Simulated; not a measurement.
LiTaO3:
```
CELL_PARAMETERS angstrom
      2.56788     1.48256     4.59858
     -2.56788     1.48256     4.59858
      0.00000    -2.96513     4.59858
ATOMIC_POSITIONS crystal
  Li 0.28265 0.28265 0.28265
  Li 0.78265 0.78265 0.78265
  Ta 0.99953 0.99953 0.99953
  Ta 0.49953 0.49953 0.49953
  O  0.61584 0.22504 0.86513
  O  0.22504 0.86513 0.61584
  O  0.86513 0.61584 0.22504
  O  0.11584 0.36513 0.72504
  O  0.72504 0.11584 0.36513
  O  0.36513 0.72504 0.11584
```

Relaxed with r²SCAN.

Q: Give the Bader charges and basin volumes of the independent atoms, plane-wave PAW r²SCAN.

A: 

```json
[
 {"atom": "Li1", "Bader charge (e)": "+0.91", "Bader volume (Å³)": "3.1"},
 {"atom": "Ta3", "Bader charge (e)": "+3.05", "Bader volume (Å³)": "9.0"},
 {"atom": "O5", "Bader charge (e)": "-1.32", "Bader volume (Å³)": "13.5"}
]
```

Space group R3c. Symmetry was held in the r²SCAN relaxation. The run is not spin-polarised. Scalar-relativistic: spin–orbit coupling is off unless named, which matters more the heavier the elements.

Potentials: the earlier of the program's two PAW sets.
